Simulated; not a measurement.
Input file for the unnamed code:

Unnamed-code input:
```yaml
crystal:
  lattice:
    - [0.0, 2.6532961052, 2.6532961052]
    - [2.6532961052, 0.0, 2.6532961052]
    - [2.6532961052, 2.6532961052, 0.0]
  atoms:
    - { symbol: As, position: [0.0, 0.0, 0.0] }
    - { symbol: Ga, position: [0.5, 0.5, 0.5] }
kpoints:
  mp_grid: { grid: [13, 13, 13] }
basis: { xc_grid: 2 }
hamiltonian:
  xc: pbesol
  pseudopotentials: { paw: { folder: ./paw }, kind: paw }
scf:
  occupations: { method: gaussian, width: 0.05 }
relax:
  f_tol: 0.002
  max_steps: 60
  cell: { stress_tol: 0.015 }
output: { eigenvalues: true }
```

Output (shortened):

```
Relaxation: its limit of steps is 60 (relax.max_steps)
Pseudopotentials: kind: paw
Pseudopotential: As, paw, valence charge 15
Pseudopotential: Ga, paw, valence charge 13
Functional definition: PBEsol
Crystal: 2 atoms, lattice volume = 37.358 Å³
Basis set: ecut = 420 eV, 725 PW (Γ), exchange–correlation on 54×54×54 points (8 copies of the dense FFT grid, shifted against one another)
Bands: 18, of which v1, the nominal top of the filled ones, is band 14 counted from 1 (13 counted from 0)
Symmetry: 48 space group operations
Space group: Fm-3m (ITA 225), of the structure as read, at distance tolerance 3.3e-5 Å
k-points: 84 of 2197
PAW frozen core: As, regenerated for the run's functional, and the local potential with it
PAW frozen core: Ga, regenerated for the run's functional, and the local potential with it
Initial density: superposition of atomic densities (chi_scale 0.1, normalization cell, long waves kept (reshape's long-wave potential 0.00 eV rms))
Initial wavefunctions: pseudopotential atomic-orbital guess
Eigensolver: davidson
Functional: x = pbesol(κ = 0.804, μ = 0.12345679012345678), c = pbesol(β = 0.046)
SCF iter   1: F=—  HF=-8556.386564 eV  |F-HF|=—  |Δ(HF+E_count)|=         —  Δρ=3.51e-2  dr2=1.94e-1  ethr=3.10e-3  ⟨swp⟩=5.8  Hψ=7017  notcnv=0
all-band conjugate gradients solve this SCF's bands
preconditioner: auto → Kerker (q_TF=auto, 2.600 Å⁻¹)
SCF iter   2: F=—  HF=-8556.350294 eV  |F-HF|=—  |Δ(HF+E_count)|=   3.63e-2  Δρ=2.02e-2  dr2=6.77e-2  ethr=6.91e-4  ⟨swp⟩=2.0  Hψ=2506  notcnv=0  defer=8
SCF iter   3: F=—  HF=-8556.329704 eV  |F-HF|=—  |Δ(HF+E_count)|=   2.06e-2  Δρ=2.21e-3  dr2=1.77e-3  ethr=2.42e-4  ⟨swp⟩=3.7  Hψ=3066  notcnv=0  defer=8
SCF iter   4: F=—  HF=-8556.328942 eV  |F-HF|=—  |Δ(HF+E_count)|=   7.62e-4  Δρ=1.39e-3  dr2=4.78e-4  ethr=6.31e-6  ⟨swp⟩=2.0  Hψ=2994  notcnv=0  defer=8
SCF iter   5: F=—  HF=-8556.329371 eV  |F-HF|=—  |Δ(HF+E_count)|=   4.29e-4  Δρ=4.44e-4  dr2=7.38e-5  ethr=1.71e-6  ⟨swp⟩=2.3  Hψ=2630  notcnv=0  defer=8
SCF iter   6: F=—  HF=-8556.329313 eV  |F-HF|=—  |Δ(HF+E_count)|=   5.80e-5  Δρ=2.15e-4  dr2=1.72e-5  ethr=2.64e-7  ⟨swp⟩=2.6  Hψ=2628  notcnv=0  defer=8
SCF iter   7: F=—  HF=-8556.329322 eV  |F-HF|=—  |Δ(HF+E_count)|=   8.13e-6  Δρ=7.56e-5  dr2=2.26e-6  ethr=6.13e-8  ⟨swp⟩=2.0  Hψ=2524  notcnv=0  defer=8
SCF iter   8: F=—  HF=-8556.329321 eV  |F-HF|=—  |Δ(HF+E_count)|=   5.42e-7  Δρ=1.83e-5  dr2=1.55e-7  ethr=8.08e-9  ⟨swp⟩=2.0  Hψ=2673  notcnv=0  defer=8
SCF iter   9: F=-8556.329321 eV  HF=-8556.329321 eV  |F-HF|=3.06e-9  |Δ(HF+E_count)|=   2.39e-8  Δρ=4.08e-6  dr2=5.58e-9  ethr=3.57e-10  ⟨swp⟩=5.4  Hψ=7083  notcnv=0
SCF 1 converged in 9 iterations: F = -8556.329321 eV  dr2 = 5.58e-9
relax step   1: F+E_penalty+E_count = -8556.32932105 eV  Δ(F+E_penalty+E_count) = +0.000e0 eV  max|allowed force component| = 0.0 eV/Å  Δτ_max = 0.0000 Å  P = -0.100 GPa  Ω = 37.358 Å³  (9 SCF iters, dr2 threshold 1.00e-7 eV, accepted)
density extrapolation: transplant  |δρ|_rms = 3.219e-2 e/Å³  SAD shift = 2.550e-3 e/Å³
Crystal: 2 atoms, lattice volume = 37.306 Å³
Initial density: handed on by an earlier stage of this run
Initial wavefunctions: those handed on with the density
iter 1 solved again at ethr=2.96e-9 eV; its pass at ethr=3.10e-3 eV (dr2=8.30e-7 eV) is discarded
SCF iter   1: F=—  HF=-8556.329349 eV  |F-HF|=—  |Δ(HF+E_count)|=         —  Δρ=5.23e-5  dr2=6.52e-7  ethr=2.96e-9  ⟨swp⟩=2.8  Hψ=8680  notcnv=0
preconditioner: auto → Kerker (q_TF=auto, 2.601 Å⁻¹)
SCF iter   2: F=—  HF=-8556.329348 eV  |F-HF|=—  |Δ(HF+E_count)|=   9.24e-7  Δρ=3.03e-5  dr2=2.52e-7  ethr=2.33e-9  ⟨swp⟩=1.0  Hψ=1512  notcnv=0
SCF iter   3: F=—  HF=-8556.329348 eV  |F-HF|=—  |Δ(HF+E_count)|=   4.27e-8  Δρ=7.93e-6  dr2=2.93e-8  ethr=8.99e-10  ⟨swp⟩=2.3  Hψ=2617  notcnv=0
SCF iter   4: F=-8556.329348 eV  HF=-8556.329348 eV  |F-HF|=8.46e-10  |Δ(HF+E_count)|=   7.30e-9  Δρ=4.62e-6  dr2=7.30e-9  ethr=8.98e-11  ⟨swp⟩=4.4  Hψ=5447  notcnv=0
SCF 2 converged in 4 iterations: F = -8556.329348 eV  dr2 = 7.30e-9
relax step   2: F+E_penalty+E_count = -8556.32934839 eV  Δ(F+E_penalty+E_count) = -2.735e-5 eV  max|allowed force component| = 0.0 eV/Å  Δτ_max = 0.0000 Å  P = +0.013 GPa  Ω = 37.306 Å³  energy of the carried Pulay correction = +1.320e-5 eV  (4 SCF iters, dr2 threshold 2.51e-8 eV, accepted)
Crystal: 2 atoms, lattice volume = 37.306 Å³
Initial wavefunctions: pseudopotential atomic-orbital guess (no wavefunctions were taken with the density)
iter 1 solved again at ethr=3.84e-8 eV; its pass at ethr=3.10e-3 eV (dr2=1.07e-5 eV) is discarded
SCF iter   1: F=—  HF=-8556.329337 eV  |F-HF|=—  |Δ(HF+E_count)|=         —  Δρ=5.53e-6  dr2=8.15e-9  ethr=3.84e-8  ⟨swp⟩=2.9  Hψ=10975  notcnv=0
preconditioner: auto → Kerker (q_TF=auto, 2.601 Å⁻¹)
SCF iter   2: F=—  HF=-8556.329336 eV  |F-HF|=—  |Δ(HF+E_count)|=   1.24e-6  Δρ=3.95e-6  dr2=4.38e-9  ethr=2.91e-11  ⟨swp⟩=2.0  Hψ=2584  notcnv=0
SCF iter   3: F=—  HF=-8556.329336 eV  |F-HF|=—  |Δ(HF+E_count)|=   1.07e-9  Δρ=1.15e-6  dr2=5.04e-10  ethr=1.56e-11  ⟨swp⟩=2.0  Hψ=1932  notcnv=0
SCF iter   4: F=—  HF=-8556.329336 eV  |F-HF|=—  |Δ(HF+E_count)|=  1.76e-10  Δρ=5.10e-7  dr2=1.01e-10  ethr=1.80e-12  ⟨swp⟩=2.0  Hψ=2625  notcnv=0
SCF iter   5: F=—  HF=-8556.329336 eV  |F-HF|=—  |Δ(HF+E_count)|=  4.55e-11  Δρ=1.68e-7  dr2=1.45e-11  ethr=1.00e-12  ⟨swp⟩=2.2  Hψ=2692  notcnv=0
SCF iter   6: F=-8556.329336 eV  HF=-8556.329336 eV  |F-HF|=1.82e-12  |Δ(HF+E_count)|=  1.64e-11  Δρ=5.91e-8  dr2=1.28e-12  ethr=1.00e-12  ⟨swp⟩=4.4  Hψ=6953  notcnv=0
SCF 3 converged in 6 iterations: F = -8556.329336 eV  dr2 = 1.28e-12
relax step   3: F+E_penalty+E_count = -8556.32933573 eV  Δ(F+E_penalty+E_count) = +1.267e-5 eV  max|allowed force component| = 0.0 eV/Å  Δτ_max = 0.0000 Å  P = +0.013 GPa  Ω = 37.306 Å³  stress off target by 1.29e-2 GPa  SCF on the basis re-selected at this cell (its energy is not comparable with the rows above)  (6 SCF iters)
basis re-selected at this cell: Δ(F+E_penalty+E_count) = +1.267e-5 eV, ΔP = +0.000 GPa vs the last step
the relaxation is at rest under the 48 symmetry operations that the run kept from its start: a minimum is not shown …
SCF converged after 6 iterations
Free energy (F): -8556.329336 eV
Harris-Foulkes:  -8556.329336 eV  (|F-HF|=1.82e-12)
Internal energy: -8556.326419 eV  (E = F + TS)
E sigma→0 (E₀):  -8556.327878 eV
Entropy (-TS):   -0.002916 eV (-1.458 meV/atom)
Fermi energy:    10.420486 eV
--- Per-component energies (eV) ---
  E_band       = -252.499302
  E_kinetic    = 209.458268
  E_local      = -3067.765465  (includes V_loc(G=0)·N_el)
  E_nonlocal   = -485.656204
  E_hartree    = 1868.852150
  E_xc         = -133.369771
  E_vxc        = -130.452803  (∫ρ·V_xc dr)
  E_paw        = -3920.734337  (= ΣΔE_a)
  E_vpaw       = -515.787188  (= ΣTr[D̂ρ^β])
  E_aug_tail   = -0.000158  (compensation charges beyond the density's cutoff)
  E_ewald      = -3028.940311
  E_core_change = 1.829409  (= ΣΔE_core)
  E_smearing   = -0.002916  (= −TS)
  E_closure    =  0.000000  (closes the sum)
  Σ components = -8556.329336   (vs F -8556.329336, Δ=0.00e0)
  [band-id]    e_kinetic+e_local+e_nonlocal+2·e_hartree+e_vxc+e_vpaw+e_augmentation_tail = -252.499251   (vs E_band -252.499302, Δ=5.13e-5)
--- Forces (eV/Å), atoms counted from 1 ---
  atom   1  As     0.00000000     0.00000000     0.00000000
  atom   2  Ga     0.00000000     0.00000000     0.00000000
  max |Σ_I F_I| component: 0.0 eV/Å
--- Stress (GPa, compression-positive) ---
        0.012917       0.000000       0.000000
        0.000000       0.012917       0.000000
        0.000000       0.000000       0.012917
  P = ⅓ Tr σ = 0.0129 GPa (0.129 kbar)
  The stress holds the Pulay correction. Without it, at fixed plane waves, as pw.x and ABINIT print it: P = -0.0279 GPa
  The stress includes an estimate of the error left by incomplete SCF convergence (largest component  0.0000 GPa; it does not cover the PAW one-centre terms).
--- Band table (eV; the first three rows and the last of 84) ---
  k-point 0: bands = ["-24.9875", "-24.9875", "-24.9799", "-24.9799", "-24.9799", "-4.3354", "-4.3354", "-4.3154", "-4.3154", "-4.3154", "-3.0486", "10.4757", "10.4757", "10.4757", "10.7078", "17.7582", "17.7582", "17.7582"]
  k-point 1: bands = ["-24.9874", "-24.9874", "-24.9798", "-24.9797", "-24.9797", "-4.3372", "-4.3372", "-4.3157", "-4.3138", "-4.3138", "-2.9656", "9.1308", "10.4684", "10.4684", "11.8510", "17.2994", "17.4968", "17.4968"]
  k-point 2: bands = ["-24.9874", "-24.9874", "-24.9797", "-24.9794", "-24.9794", "-4.3427", "-4.3427", "-4.3169", "-4.3088", "-4.3088", "-2.7187", "7.6021", "10.4582", "10.4582", "12.7298", "16.4324", "16.4324", "16.6912"]
  k-point 83: bands = ["-24.9884", "-24.9864", "-24.9789", "-24.9782", "-24.9760", "-4.4830", "-4.3452", "-4.3107", "-4.3012", "-4.2645", "0.4618", "4.4376", "5.9772", "6.0275", "12.7874", "14.7162", "17.6058", "18.7448"]
  band table: 18 of 18 bands, residual norms ≤ 1.0e-3 eV
--- Relaxed structure (2 steps of the walk, 2 accepted, 1 SCFs on fresh bases) ---
  F+E_penalty+E_count = -8556.32933573 eV   max|allowed force component| = 0.0 eV/Å   (the final SCF, on the basis selected at the relaxed cell)
to start a new deck from the relaxed geometry:
  cell:  # Å, volume = 37.3065 Å³
    - [0.0, 2.6520679638942886, 2.6520679638942886]
    - [2.6520679638942886, 0.0, 2.6520679638942886]
    - [2.6520679638942886, 2.6520679638942886, 0.0]
  atoms:
    - { symbol: As, position: [0.0, 0.0, 0.0] }
    - { symbol: Ga, position: [0.5, 0.5, 0.5] }
```

Cost: roughly 9 core-seconds on shared cores.

The start of the workflow was typed in or built on a structure type; neither database checked (COD, Materials Project) lists it. It is not the phase usual at ambient conditions (space group No. 216). The cell was relaxed with PBEsol under the symmetry of its start; its stability against distortions is not shown here. Spin–orbit coupling is left out wherever it is not named.

Potentials: the earlier of the program's two PAW sets. The files were generated under PBE; for other functionals the program regenerates the frozen cores, and for LDA and PBEsol the local potential too.

The unnamed code is a plane-wave DFT program.
